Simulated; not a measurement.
Input file for the program:

Input:
```yaml
crystal:
  lattice:
    - [3.5191736359, 0.0, 0.0]
    - [0.0, 3.5191736359, 0.0]
    - [0.0, 0.0, 3.5191736359]
  atoms:
    - { symbol: Al, position: [0.0, 0.0, 0.0] }
    - { symbol: Ni, position: [0.0, 0.5, 0.5] }
    - { symbol: Ni, position: [0.5, 0.0, 0.5] }
    - { symbol: Ni, position: [0.5, 0.5, 0.0] }
kpoints:
  mp_grid: { grid: [12, 12, 12] }
  band_path:
    path:
      - [[0.0, 0.0, 0.0], [0.0, 0.5, 0.0], [0.5, 0.5, 0.0], [0.0, 0.0, 0.0], [0.5, 0.5, 0.5], [0.0, 0.5, 0.0]]  # Γ-X-M-Γ-R-X
      - [[0.5, 0.5, 0.5], [0.5, 0.5, 0.0]]  # R-M
    npoints: 18
basis: { xc_grid: 2 }
hamiltonian:
  xc: pbesol
  pseudopotentials: { kind: paw }
magnetization: { spin_polarized: true }
scf:
  n_extra_bands: 8
  convergence: { dr2_threshold: 0.0000000001 }
  occupations: { method: gaussian, width: 0.1 }
checkpoint: { write: metal.run }
output:
  forces: true
  stress: true
  eigenvalues: true
  cutoff_correction: 700 eV
  dos:
    e_range: [-15.0, 12.0]
    de: 0.05
    nscf_kmesh: { grid: [18, 18, 18] }
    projected: { site_lists: { cell: [Al, Ni] } }
```

Output (shortened):

```
Pseudopotential: Al, paw, valence charge 3
Pseudopotential: Ni, paw, valence charge 18
Functional definition: PBEsol
Crystal: 4 atoms, lattice volume = 43.583 Å³
Basis set: ecut = 420 eV, 847 PW (Γ), exchange–correlation on 48×48×48 points (8 copies of the dense FFT grid, shifted against one another)
Bands: 37, of which v1, the nominal top of the filled ones, is band 29 counted from 1 (28 counted from 0)
Symmetry: 48 space group operations
Space group: Pm-3m (ITA 221), of the structure as read, at distance tolerance 3.5e-5 Å
k-points: 84 of 1728
SCF iter   1: F=—  HF=-17936.972818 eV  |F-HF|=—  |Δ(HF+E_count)|=         —  Δρ=5.52e-2 (↑5.52e-2 ↓5.19e-2)  dr2=2.62e0  dr2_m=1.45e-2  M=0.499 μB ∫|m|=0.614 μB  β_m=0.30  ethr=3.10e-3  ⟨swp⟩=5.3  Hψ=21964  notcnv=0  defer=109
Mixer restart at iter 1: flushing history
preconditioner: auto → Kerker (q_TF=auto, 2.853 Å⁻¹)
spin=Collinear: Kerker preconditioning applied to the charge; magnetization (m = ρ↑ − ρ↓) channel mixes plain (no charge-response kernel on spin).
SCF iter   2: F=—  HF=-17937.192822 eV  |F-HF|=—  |Δ(HF+E_count)|=   2.20e-1  Δρ=2.64e-2 (↑2.64e-2 ↓1.91e-2)  dr2=4.23e-1  dr2_m=6.30e-2  M=0.791 μB ∫|m|=0.918 μB  β_m=0.28  ethr=3.10e-3  ⟨swp⟩=2.0  Hψ=10498  notcnv=0  defer=424
SCF iter   3: F=—  HF=-17938.529368 eV  |F-HF|=—  |Δ(HF+E_count)|=    1.34e0  Δρ=2.29e-2 (↑2.29e-2 ↓1.47e-2)  dr2=3.84e-1  dr2_m=4.35e-2  M=0.800 μB ∫|m|=0.938 μB  β_m=0.39  ethr=7.42e-4  ⟨swp⟩=2.3  Hψ=8134  notcnv=0  defer=424
SCF iter   4: F=—  HF=-17940.332242 eV  |F-HF|=—  |Δ(HF+E_count)|=    1.80e0  Δρ=1.93e-2 (↑1.93e-2 ↓1.25e-2)  dr2=4.10e-1  dr2_m=9.48e-3  M=0.786 μB ∫|m|=0.927 μB  β_m=0.72  ethr=6.73e-4  ⟨swp⟩=2.8  Hψ=9882  notcnv=0  defer=424
SCF iter   5: F=—  HF=-17941.244300 eV  |F-HF|=—  |Δ(HF+E_count)|=   9.12e-1  Δρ=4.22e-3 (↑4.22e-3 ↓4.05e-3)  dr2=5.67e-2  dr2_m=8.84e-5  M=0.684 μB ∫|m|=0.837 μB  β_m=0.85  ethr=6.73e-4  ⟨swp⟩=2.9  Hψ=10937  notcnv=0  defer=419
SCF iter   6: F=—  HF=-17941.244880 eV  |F-HF|=—  |Δ(HF+E_count)|=   5.79e-4  Δρ=5.96e-3 (↑4.06e-3 ↓5.96e-3)  dr2=2.37e-2  dr2_m=4.11e-4  M=0.671 μB ∫|m|=0.828 μB  β_m=0.92  ethr=9.94e-5  ⟨swp⟩=2.0  Hψ=10298  notcnv=0  defer=428
SCF iter   7: F=—  HF=-17941.253350 eV  |F-HF|=—  |Δ(HF+E_count)|=   8.47e-3  Δρ=3.62e-3 (↑3.62e-3 ↓3.08e-3)  dr2=1.15e-2  dr2_m=7.84e-5  M=0.692 μB ∫|m|=0.852 μB  β_m=0.96  ethr=4.17e-5  ⟨swp⟩=1.2  Hψ=7300  notcnv=0  defer=428
SCF iter   8: F=—  HF=-17941.253283 eV  |F-HF|=—  |Δ(HF+E_count)|=   6.74e-5  Δρ=2.04e-3 (↑2.04e-3 ↓3.82e-4)  dr2=1.40e-3  dr2_m=3.50e-4  M=0.695 μB ∫|m|=0.860 μB  β_m=0.88  ethr=2.02e-5  ⟨swp⟩=1.8  Hψ=7148  notcnv=0  defer=428
SCF iter   9: F=-17941.251778 eV  HF=-17941.249759 eV  |F-HF|=2.02e-3  |Δ(HF+E_count)|=   3.52e-3  Δρ=3.56e-3 (↑3.56e-3 ↓1.08e-3)  dr2=2.50e-3  dr2_m=1.86e-3  M=0.686 μB ∫|m|=0.851 μB  β_m=0.88  ethr=2.46e-6  ⟨swp⟩=2.0  Hψ=10906  notcnv=0  defer=429
SCF iter  10: F=-17941.253129 eV  HF=-17941.253127 eV  |F-HF|=1.89e-6  |Δ(HF+E_count)|=   3.37e-3  Δρ=2.98e-4 (↑2.98e-4 ↓2.84e-4)  dr2=9.50e-5  dr2_m=1.08e-6  M=0.689 μB ∫|m|=0.853 μB  β_m=0.94  ethr=2.46e-6  ⟨swp⟩=2.2  Hψ=9707  notcnv=0  defer=429
SCF iter  11: F=-17941.253180 eV  HF=-17941.253179 eV  |F-HF|=9.30e-7  |Δ(HF+E_count)|=   5.25e-5  Δρ=4.86e-5 (↑8.83e-6 ↓4.86e-5)  dr2=7.47e-7  dr2_m=2.81e-7  M=0.689 μB ∫|m|=0.852 μB  β_m=0.90  ethr=1.67e-7  ⟨swp⟩=2.0  Hψ=8685  notcnv=0  defer=429
SCF iter  12: F=-17941.253180 eV  HF=-17941.253181 eV  |F-HF|=1.91e-7  |Δ(HF+E_count)|=   1.21e-6  Δρ=2.11e-5 (↑9.88e-6 ↓2.11e-5)  dr2=2.68e-7  dr2_m=1.27e-8  M=0.688 μB ∫|m|=0.851 μB  β_m=0.93  ethr=1.31e-9  ⟨swp⟩=2.2  Hψ=10239  notcnv=0  defer=429
SCF iter  13: F=-17941.253181 eV  HF=-17941.253181 eV  |F-HF|=8.20e-9  |Δ(HF+E_count)|=   2.79e-8  Δρ=5.40e-6 (↑3.11e-6 ↓5.40e-6)  dr2=1.99e-8  dr2_m=6.35e-10  M=0.688 μB ∫|m|=0.851 μB  β_m=0.94  ethr=4.71e-10  ⟨swp⟩=2.0  Hψ=8579  notcnv=0  defer=429
SCF iter  14: F=-17941.253181 eV  HF=-17941.253181 eV  |F-HF|=4.84e-10  |Δ(HF+E_count)|=   3.95e-9  Δρ=1.17e-6 (↑7.19e-7 ↓1.17e-6)  dr2=1.07e-9  dr2_m=2.75e-11  M=0.688 μB ∫|m|=0.851 μB  β_m=0.97  ethr=3.49e-11  ⟨swp⟩=2.1  Hψ=8589  notcnv=0  defer=429
SCF iter  15: F=-17941.253181 eV  HF=-17941.253181 eV  |F-HF|=3.64e-12  |Δ(HF+E_count)|=  1.13e-10  Δρ=7.95e-8 (↑3.88e-8 ↓7.95e-8)  dr2=3.85e-12  dr2_m=5.31e-13  M=0.688 μB ∫|m|=0.851 μB  β_m=0.97  ethr=1.89e-12  ⟨swp⟩=2.0  Hψ=8856  notcnv=0  defer=429
SCF iter  16: F=-17941.253181 eV  HF=-17941.253181 eV  |F-HF|=3.64e-12  |Δ(HF+E_count)|=  3.64e-12  Δρ=1.28e-7 (↑6.38e-8 ↓1.28e-7)  dr2=1.12e-11  dr2_m=4.50e-13  M=0.688 μB ∫|m|=0.851 μB  ethr=1.00e-12  ⟨swp⟩=7.8  Hψ=25554  notcnv=0
SCF 1 converged in 16 iterations: F = -17941.253181 eV  dr2 = 1.12e-11
NSCF: frozen V_eff on 110 k-points
NSCF: frozen V_eff on 220 k-points
SCF converged after 16 iterations
Magnetization: 0.6883 μB (28.8441 up, 28.1559 down)
Absolute magnetization: 0.8515 μB (∫|ρ↑−ρ↓|, with the PAW one-centre terms)
Spin contamination: 0.0079 ħ² per cell (⟨S²⟩ above its minimum at these occupations)
Per-site moments (μB) at R_I (Å): [(-0.015248617604211626, 1.0264780111235958), (0.2535791883661367, 1.0264780111235958), (0.25357918836613663, 1.0264780111235958), (0.2535791883661364, 1.0264780111235958)]
Free energy (F): -17941.253181 eV
Harris-Foulkes:  -17941.253181 eV  (|F-HF|=3.64e-12)
Internal energy: -17941.236420 eV  (E = F + TS)
E sigma→0 (E₀):  -17941.244800 eV
Entropy (-TS):   -0.016761 eV (-4.190 meV/atom)
Estimated correction to a cutoff of 700 eV: -0.006689 eV
Fermi energy:    16.375471 eV
--- Per-component energies (eV) ---
  E_band       = -902.105954
  E_kinetic    = 880.215513
  E_local      = -11850.356616  (includes V_loc(G=0)·N_el)
  E_nonlocal   = 1919.593940
  E_hartree    = 5043.448879
  E_xc         = -296.376265
  E_vxc        = -361.776044  (∫ρ·V_xc dr)
  E_paw        = -5240.944089  (= ΣΔE_a)
  E_vpaw       = -1576.681618  (= ΣTr[D̂ρ^β])
  E_aug_tail   = 0.001586  (compensation charges beyond the density's cutoff)
  E_ewald      = -8397.430375
  E_core_change = 0.611006  (= ΣΔE_core)
  E_smearing   = -0.016761  (= −TS)
  E_closure    =  0.000000  (closes the sum)
  Σ components = -17941.253181   (vs F -17941.253181, Δ=0.00e0)
  [band-id]    e_kinetic+e_local+e_nonlocal+2·e_hartree+e_vxc+e_vpaw+e_augmentation_tail = -902.105480   (vs E_band -902.105954, Δ=4.73e-4)
--- Forces (eV/Å), atoms counted from 1 ---
  atom   1  Al     0.00000000     0.00000000     0.00000000
  atom   2  Ni     0.00000000     0.00000000     0.00000000
  atom   3  Ni     0.00000000     0.00000000     0.00000000
  atom   4  Ni     0.00000000     0.00000000     0.00000000
  max |Σ_I F_I| component: 0.0 eV/Å
--- Stress (GPa, compression-positive) ---
       -0.010594       0.000000       0.000000
        0.000000      -0.010594       0.000000
        0.000000       0.000000      -0.010594
  P = ⅓ Tr σ = -0.0106 GPa (-0.106 kbar)
--- Band table (eV; the first three rows and the last of 168) ---
  k-point 0 ↑: bands = ["-86.4913", "-86.4570", "-86.4570", "-47.0907", "-47.0907", "-47.0907", "-47.0095", "-47.0095", "-47.0095", "-46.9354", "-46.9354", "-46.9354", "6.1176", "11.8269", "12.5283", "12.5283", "12.9032", "12.9032", "12.9032", "14.9451", …
  k-point 1 ↑: bands = ["-86.4908", "-86.4575", "-86.4570", "-47.0893", "-47.0893", "-47.0884", "-47.0099", "-47.0099", "-47.0096", "-46.9380", "-46.9365", "-46.9365", "6.2048", "11.8551", "12.4770", "12.5845", "12.9184", "12.9184", "12.9241", "14.8944", …
  k-point 2 ↑: bands = ["-86.4893", "-86.4590", "-86.4570", "-47.0850", "-47.0850", "-47.0815", "-47.0111", "-47.0111", "-47.0099", "-46.9456", "-46.9395", "-46.9395", "6.4645", "11.8843", "12.3383", "12.7468", "12.9624", "12.9624", "12.9839", "14.7551", …
  k-point 83 ↓: bands = ["-86.1510", "-86.1510", "-86.1510", "-46.8014", "-46.8014", "-46.8014", "-46.7712", "-46.6703", "-46.6703", "-46.6703", "-46.5770", "-46.5770", "10.6006", "12.3993", "12.3993", "12.3993", "14.1933", "14.1933", "14.1933", "14.4809", …
```

Cost: very roughly 70 core-seconds on shared cores.

The PBEsol relaxation kept the symmetry of its start. The run started spin-polarised, from site moments not listed in the input above. The final state is ferromagnetic, the only order run, not a proven ground state.

Potentials: the later of the program's two PAW sets.

The program is a plane-wave DFT code.
